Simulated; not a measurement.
A run. Input:

Input:
```yaml
crystal:
  lattice:
    - [3.1939684924, 1.3645846282, 0.0]
    - [-3.1939684924, 1.3645846282, 0.0]
    - [-3.1071284158, 0.0, 5.2224091141]
  atoms:
    - { symbol: Na, position: [0.0, 0.0, 0.5] }
    - { symbol: Cu, position: [0.0, 0.0, 0.0] }
    - { symbol: O, position: [0.5681393814, 0.4318606186, 0.2270198093] }
    - { symbol: O, position: [0.4318606186, 0.5681393814, 0.7729801907] }
kpoints:
  mp_grid: { grid: [10, 10, 5] }
hamiltonian:
  xc: r2scan
  pseudopotentials: { kind: paw }
scf:
  occupations: { method: fixed }
output:
  optics: { e_range: [0.0, 15.0], de: 0.05, sigma: 0.1, bands: { spectra_wanted_up_to: 12 eV } }
```

Output (shortened):

```
output.optics: the spectra are integrated over the Brillouin zone by k·p interpolation around the k-points, where levels, occupations, output.optics.sigma and …
Pseudopotential: Na, paw, valence charge 9
Pseudopotential: Cu, paw, valence charge 19
Pseudopotential: O, paw, valence charge 6
Functional definition: r2SCAN
Crystal: 4 atoms, lattice volume = 45.523 Å³
Basis set: ecut = 500 eV, 1149 PW (Γ), exchange–correlation on 108×108×180 points (64 copies of the dense FFT grid, shifted against one another)
Bands: 24, of which v1, the nominal top of the filled ones, is band 20 counted from 1 (19 counted from 0)
Symmetry: 4 space group operations
Space group: C2/m (ITA 12), of the structure as read, at distance tolerance 3.6e-5 Å
k-points: 141 of 500
SCF iter   1: F=—  HF=-9256.405966 eV  |F-HF|=—  |Δ(HF+E_count)|=         —  Δρ=1.16e-2  dr2=3.67e-2  dr2_τ=1.12e-1  ethr=1.77e-3  ⟨swp⟩=4.8  Hψ=12345  notcnv=0  defer=274
preconditioner: auto → Resta (q_TF=auto, 2.670 Å⁻¹)
SCF iter   2: F=—  HF=-9256.448577 eV  |F-HF|=—  |Δ(HF+E_count)|=   4.26e-2  Δρ=5.82e-3  dr2=7.35e-3  dr2_τ=1.02e-3  ethr=9.17e-5  ⟨swp⟩=2.0  Hψ=6960  notcnv=0  defer=281
SCF iter   3: F=—  HF=-9256.448813 eV  |F-HF|=—  |Δ(HF+E_count)|=   2.35e-4  Δρ=1.66e-3  dr2=8.33e-4  dr2_τ=6.02e-5  ethr=1.84e-5  ⟨swp⟩=2.9  Hψ=5767  notcnv=0  defer=282
SCF iter   4: F=—  HF=-9256.448838 eV  |F-HF|=—  |Δ(HF+E_count)|=   2.58e-5  Δρ=8.32e-4  dr2=2.11e-4  dr2_τ=3.92e-6  ethr=2.08e-6  ⟨swp⟩=2.0  Hψ=5056  notcnv=0  defer=282
SCF iter   5: F=—  HF=-9256.448834 eV  |F-HF|=—  |Δ(HF+E_count)|=   4.36e-6  Δρ=8.71e-4  dr2=2.28e-4  dr2_τ=8.00e-6  ethr=5.27e-7  ⟨swp⟩=2.0  Hψ=6479  notcnv=0  defer=258
SCF iter   6: F=—  HF=-9256.448800 eV  |F-HF|=—  |Δ(HF+E_count)|=   3.44e-5  Δρ=2.77e-4  dr2=2.45e-5  dr2_τ=7.41e-7  ethr=5.27e-7  ⟨swp⟩=2.0  Hψ=3581  notcnv=0  defer=2
SCF iter   7: F=—  HF=-9256.448805 eV  |F-HF|=—  |Δ(HF+E_count)|=   5.06e-6  Δρ=4.37e-5  dr2=1.41e-6  dr2_τ=5.64e-8  ethr=6.13e-8  ⟨swp⟩=2.0  Hψ=4539  notcnv=0  defer=1
SCF iter   8: F=—  HF=-9256.448806 eV  |F-HF|=—  |Δ(HF+E_count)|=   1.43e-6  Δρ=2.41e-5  dr2=2.38e-7  dr2_τ=5.07e-9  ethr=3.52e-9  ⟨swp⟩=2.8  Hψ=5163  notcnv=0
SCF iter  12: F=-9256.448806 eV  HF=-9256.448806 eV  |F-HF|=1.82e-12  |Δ(HF+E_count)|=  5.46e-12  Δρ=3.03e-8  dr2=3.52e-13  dr2_τ=2.47e-14  ethr=1.00e-12  ⟨swp⟩=3.1  Hψ=11668  notcnv=0
SCF 1 converged in 12 iterations: F = -9256.448806 eV  dr2 = 3.52e-13
NSCF: frozen V_eff on 141 k-points
Optics k sum: 0 of 141 k-points
Optics k sum: 8 of 141 k-points
Optics k sum: 15 of 141 k-points
Optics k sum: 22 of 141 k-points
Optics k sum: 29 of 141 k-points
Optics k sum: 36 of 141 k-points
Optics k sum: 43 of 141 k-points
Optics k sum: 50 of 141 k-points
Optics k sum: 57 of 141 k-points
Optics k sum: 64 of 141 k-points
Optics k sum: 71 of 141 k-points
Optics k sum: 78 of 141 k-points
Optics k sum: 85 of 141 k-points
Optics k sum: 92 of 141 k-points
Optics k sum: 99 of 141 k-points
Optics k sum: 106 of 141 k-points
Optics k sum: 113 of 141 k-points
Optics k sum: 120 of 141 k-points
Optics k sum: 127 of 141 k-points
Optics k sum: 134 of 141 k-points
Optics k sum: 141 of 141 k-points
Optics k sum: 0 of 141 k-points
Optics k sum: 8 of 141 k-points
Optics k sum: 15 of 141 k-points
Optics k sum: 22 of 141 k-points
Optics k sum: 29 of 141 k-points
Optics k sum: 36 of 141 k-points
Optics k sum: 43 of 141 k-points
Optics k sum: 50 of 141 k-points
Optics k sum: 57 of 141 k-points
Optics k sum: 64 of 141 k-points
Optics k sum: 71 of 141 k-points
Optics k sum: 78 of 141 k-points
Optics k sum: 85 of 141 k-points
Optics k sum: 92 of 141 k-points
Optics k sum: 99 of 141 k-points
Optics k sum: 106 of 141 k-points
Optics k sum: 113 of 141 k-points
Optics k sum: 120 of 141 k-points
Optics k sum: 127 of 141 k-points
Optics k sum: 134 of 141 k-points
Optics k sum: 141 of 141 k-points
NSCF: frozen V_eff on 1 k-points
NSCF: frozen V_eff on 1 k-points
NSCF: frozen V_eff on 1 k-points
NSCF: frozen V_eff on 1 k-points
NSCF: frozen V_eff on 1 k-points
NSCF: frozen V_eff on 1 k-points
output.optics: what the bands over the 34 summed would add to eps1, eps2 and the energy-loss function is held between a lower and an upper bound (10 Lanczos …
SCF converged after 12 iterations
Free energy (F): -9256.448806 eV
Harris-Foulkes:  -9256.448806 eV  (|F-HF|=1.82e-12)
Internal energy: -9256.448806 eV  (E = F + TS)
E sigma→0 (E₀):  -9256.448806 eV
Fermi energy:    6.485028 eV
--- Per-component energies (eV) ---
  E_band       = -776.932288
  E_kinetic    = 768.758121
  E_local      = -7300.627222  (includes V_loc(G=0)·N_el)
  E_nonlocal   = 593.344763
  E_hartree    = 3058.070499
  E_xc         = -267.974945
  E_vxc        = -392.162079  (∫ρ·V_xc dr)
  E_paw        = -2251.087820  (= ΣΔE_a)
  E_vpaw       = -589.944192  (= ΣTr[D̂ρ^β])
  E_aug_tail   = 0.002015  (compensation charges beyond the density's cutoff)
  E_vtau       = 27.555339  (kinetic-family band-sum trace: ∫τ·v_τ [+ j·A + Jᵃ·Aᵃ] dr)
  E_ewald      = -3856.542959
  E_core_change = -0.391257  (= ΣΔE_core)
  E_smearing   =  0.000000  (= −TS)
  E_closure    = 0.000000  (closes the sum)
  Σ components = -9256.448806   (vs F -9256.448806, Δ=0.00e0)
  [band-id]    e_kinetic+e_local+e_nonlocal+2·e_hartree+e_vxc+e_vpaw+e_augmentation_tail+e_vtau = -776.932257   (vs E_band -776.932288, Δ=3.06e-5)
--- Band table (eV; the first three rows and the last of 141) ---
  k-point 0: bands = ["-110.3270", "-66.4472", "-66.4287", "-65.4398", "-45.2633", "-15.7544", "-15.6300", "-15.5982", "-12.7491", "-11.2998", "0.2373", "1.1660", "2.8097", "3.7198", "4.0351", "4.5192", "4.6441", "5.1060", "5.5120", "6.4073", "8.7287", …
  k-point 1: bands = ["-110.3270", "-66.4472", "-66.4287", "-65.4398", "-45.2633", "-15.7622", "-15.6300", "-15.5982", "-12.6756", "-11.3850", "0.4017", "1.1731", "2.8218", "3.7304", "4.0351", "4.4317", "4.6598", "5.0756", "5.2092", "6.4430", "8.7619", …
  k-point 2: bands = ["-110.3270", "-66.4472", "-66.4287", "-65.4398", "-45.2633", "-15.7745", "-15.6300", "-15.5982", "-12.5327", "-11.5467", "0.7051", "1.1847", "2.8496", "3.7786", "4.0352", "4.1484", "4.6772", "4.8424", "5.0274", "6.4850", "8.8147", …
  k-point 140: bands = ["-110.3270", "-66.4473", "-66.4287", "-65.4409", "-45.2595", "-15.8043", "-15.6728", "-15.6050", "-12.3974", "-11.3074", "0.5027", "1.1448", "2.2654", "2.4187", "3.9880", "4.1300", "4.9657", "5.2042", "5.3364", "6.0791", "8.7123", …
```

Cost: about 8 core-minutes (a rough figure) on shared cores.

The first step of the workflow began from a Materials Project structure, measured or hypothetical; the Crystallography Open Database files this formula in space group No. 12, but the cells were not matched. Whether it is the stable phase at ambient conditions was not checked. The cell was relaxed with r²SCAN under the symmetry of its start; of distortions, only those at the zone centre were tested. The run is not spin-polarised. No Hubbard U is applied.

Potentials: the later of the program's two PAW sets.

The program is a plane-wave DFT code.
